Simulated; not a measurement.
## RbBC4N4 — Rb-85 NMR of the central transition

Cell: a refined structure from the COD (listed for 566 K) whose atoms were relaxed with PBE, the cell held.

Space group I4_1/a:1 (No. 88); a = 7.1354, c = 14.8197 Å.

| site | Wyckoff | site symmetry | x | y | z |
| --- | --- | --- | --- | --- | --- |
| Rb | 4a | -4.. | 0.0000 | 0.5000 | 0.2500 |
| B | 4b | -4.. | 0.5000 | 0.0000 | 0.2500 |
| C | 16f | 1 | 0.6501 | 0.1049 | 0.1894 |
| N | 16f | 1 | 0.7618 | 0.1837 | 0.1468 |

One atom of each set is listed; the run and its k-mesh use a cell of 20 atoms with edges of 8.96, 8.96, 8.96 Å.

Computed with an electronic-structure code: DFT, r2SCAN, plane waves and PAW, scalar-relativistic, 500 eV cutoff, Γ-centred 6×6×6 k-points, Fermi–Dirac smearing 0.05 eV.

Rb-85 has I = 5/2 and Q = 276.0 mb (Pyykkö 2018); at 11.7 T its Larmor frequency is ν₀ = 48.3 MHz. Only the quadrupole interaction is simulated: positions count from each site's isotropic chemical shift, and J coupling is left out, as are shift anisotropy and dipolar coupling, which fast spinning averages.

Question: What does the Rb-85 spectrum (fast magic-angle spinning) show for each site?

Answer: 

| site | first shell | C_Q (MHz) | η | P_Q (MHz) | δ_QIS (ppm) | breadth (kHz) |
| --- | --- | --- | --- | --- | --- | --- |
| Rb | 8 N at 3.06–3.21 Å | -12.8 | 0.00 | 12.8 | -422 | 43.7 |

δ_QIS = −(ν_Q²/30ν₀²)[I(I+1) − 3/4](1 + η²/3) × 10⁶ ppm with ν_Q = 3|C_Q|/[2I(2I−1)]; it falls as 1/B₀² in ppm, and the breadth as 1/B₀ in kHz.

The broadest static pattern spans 106 kHz. The table holds for spinning faster than that; slower spinning leaves sidebands.

An axis of threefold or higher order runs through Rb, so V_zz lies along it and η is zero.

The largest force is 0.9 eV/Å, so the atoms aren't at the calculated equilibrium and relaxing them would move these values. Without spin–orbit coupling (the program notes it for Rb) the gradients can shift by some per cent, and by up to a factor of two, as the program warns. The database entry as given showed forces above 3 eV/Å or a pressure above 30 GPa, though relaxing it moves no atom far.

Time and hardware: the run behind this (20 atoms in its input) took 2.9 min of wall time on 2 threads of Intel Xeon at 2.5 GHz (Skylake/Cascade Lake), with a peak memory of 2.7 GiB. The command was `dft run input.yaml --threads 2 --pin off --max-ram 5120MiB --backend cpu --events-out ev --progress --plain --runs-dir out`. The host was shared with other jobs. The program was a development build.
